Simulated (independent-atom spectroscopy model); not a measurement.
La₃Te₄: neutron scattering length density

Material: La₃Te₄, density 6.919 g/cm³ (from a cell in the Crystallography Open Database). Computed from tabulated neutron scattering lengths and cross sections; absorption goes as the wavelength, and magnetic scattering is left out.

Input settings:

```yaml
task: "neutron"
elements: ["La", "Te"]
counts: [3, 4]
density: 6.919   # g/cm^3
wavelength: 4.0   # A
hydrogen: "none present"
```

Wavelength 4 Å.

| Property | Result |
| --- | --- |
| Scattering length density | 2.13 × 10⁻⁶ Å⁻² |
| Critical q | 0.0104 Å⁻¹ |
| Absorption coefficient | 0.457 cm⁻¹ |
| Incoherent coefficient | 0.0169 cm⁻¹ |
| N × coherent cross section (no crystal structure) | 0.191 cm⁻¹ |
| 1/e length, absorption and incoherent | 21.1 mm |
| X-ray scattering length density at Cu Kα (rₑNΣf₁, Henke) | 47.5 × 10⁻⁶ Å⁻² |
